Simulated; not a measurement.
NbGe2N4:
```
CELL_PARAMETERS angstrom
      3.05199     0.00000     0.00000
     -1.52600     2.64310     0.00000
      0.00000     0.00000    41.00000
ATOMIC_POSITIONS crystal
  N  0.33333 0.66667 0.41099
  Ge 0.66667 0.33333 0.42498
  N  0.66667 0.33333 0.47022
  Nb 0.00000 0.00000 0.50000
  N  0.66667 0.33333 0.52978
  Ge 0.66667 0.33333 0.57502
  N  0.33333 0.66667 0.58901
```
The run is spin-polarised; directions of the spins, atom by atom: 0 0 0 ↑ 0 0 0.
The layer is periodic in x and y and isolated along z.

Relaxed with r²SCAN+D4.

**Question.** Tabulate the total density of states from DFT-r²SCAN+D4 with PAW potentials.

**Answer.** States/eV per cell of 7 atoms, means over 0.25 eV bins, energy of the bin centre from the Fermi level.

| E (eV) | total |
|---|---|
| -7.85 | 0.76 |
| -7.60 | 0.83 |
| -7.35 | 1.35 |
| -7.10 | 3.36 |
| -6.85 | 2.33 |
| -6.60 | 1.49 |
| -6.35 | 2.62 |
| -6.10 | 2.73 |
| -5.85 | 4.14 |
| -5.60 | 4.43 |
| -5.35 | 4.43 |
| -5.10 | 4.33 |
| -4.85 | 5.67 |
| -4.60 | 3.88 |
| -4.35 | 2.65 |
| -4.10 | 2.27 |
| -3.85 | 2.20 |
| -3.60 | 3.32 |
| -3.35 | 5.36 |
| -3.10 | 6.46 |
| -2.85 | 5.20 |
| -2.60 | 3.77 |
| -2.35 | 2.84 |
| -2.10 | 4.48 |
| -1.85 | 1.16 |
| -1.60 | 0.00 |
| -1.35 | 0.00 |
| -1.10 | 1.91 |
| -0.85 | 1.05 |
| -0.60 | 0.46 |
| -0.35 | 0.19 |
| -0.10 | 0.46 |
| 0.15 | 2.56 |
| 0.40 | 0.65 |
| 0.65 | 0.27 |
| 0.90 | 0.26 |
| 1.15 | 0.19 |
| 1.40 | 0.00 |
| 1.65 | 0.12 |
| 1.90 | 0.16 |
| 2.15 | 0.55 |
| 2.40 | 1.02 |
| 2.65 | 1.61 |
| 2.90 | 2.83 |
| 3.15 | 3.18 |
| 3.40 | 4.57 |
| 3.65 | 3.58 |
| 3.90 | 4.20 |
| 4.15 | 4.01 |
| 4.40 | 5.51 |
| 4.65 | 3.81 |

Space group P-6m2 (MA2Z4 (prismatic core, outer Z over the empty site)-type). The layer was typed in or built on a layer type; whether it exists free-standing was not checked. Symmetry was held in the r²SCAN+D4 relaxation; its stability against distortions is not shown here. Magnetic state: ferromagnetic, the only order run, not a proven ground state. The cell computed holds one magnetic atom, so no antiferromagnetic order was within reach. Other orbital occupations within this spin state were not tried. No Hubbard U is applied. Scalar-relativistic: spin–orbit coupling is off unless named, which matters more the heavier the elements.

Potentials: the later of the program's two PAW sets.
